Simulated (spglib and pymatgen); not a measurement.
Space group P6/mmm (No. 191); a = b = 4.293 Å, c = 4.491 Å, α = β = 90.00°, γ = 120.00°

```
atom  site  symmetry       x       y       z
----  ----  --------  ------  ------  ------
La      1a     6/mmm  0.0000  0.0000  0.0000
Ga      2d      -6m2  0.3333  0.6667  0.5000
```

### Question
What layers does a cut along (100) meet, and what is the surface unit cell?

### Answer
Surface mesh 4.293 Å × 4.491 Å, angle 90.0°, area 19.28 Å². The stacking repeats (up to a lateral shift) every 3.718 Å. Layers (atoms within 0.1 Å grouped), per mesh:

```tsv
layer	height (Å)	atoms	gap to next (Å)
1	0.00	La	1.24
2	1.24	Ga	1.24
3	2.48	Ga	1.24
```

Structure: Materials Project mp-19839, relaxed with DFT. (spglib and pymatgen; tolerance 0.01 Å.)
